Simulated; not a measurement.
# Property card for AuBr

AuBr:
Space group I4₁/amd, origin choice 1 (No. 141); a = b = 6.8337 Å, c = 8.8341 Å, α = β = γ = 90.00°

```tsv
atom	site	symmetry	x	y	z
Au	8c	.2/m.	0.0000	0.2500	0.1250
Br	8e	2mm.	0.0000	0.0000	0.3143
```
(The calculation used a cell of 8 atoms; values per cell refer to that cell.)

Space group I4_1/amd (No. 141); conventional cell a = b = 6.834 Å, c = 8.834 Å, α = β = γ = 90.00°.

Method: plane-wave PAW LDA. Geometry: relaxed at this level of theory. Other levels are named where they apply.

### Cell and energy

- Volume per atom: 25.78 Å³
- Density: 8.92 g/cm³
- Formation energy from the elements (no fitted shifts): 0.027 eV/atom

### Electronic structure

- Band gap = 1.20 eV (direct)
- Valence-band maximum = at Γ
- Conduction-band minimum = at Γ
- Electron effective mass = 0.091, 0.15, 0.15 mₑ (principal values)
- Hole effective mass = 0.094, 2.2, 2.2 mₑ (principal values)

### Mechanics

- Bulk modulus (Birch–Murnaghan fit): 22.2 GPa
- Pressure derivative B′: 6.2

The workflow started from an entry of the Crystallography Open Database (COD), which files this formula under 2 space groups. Whether it is the stable phase at ambient conditions was not checked. The LDA relaxation kept the symmetry of its start; its stability against distortions is not shown here. The references are the lowest solids computed at this level, not always the standard phases. Scalar-relativistic: spin–orbit coupling is off unless named, which matters more the heavier the elements.

Potentials: the later of the program's two PAW sets.
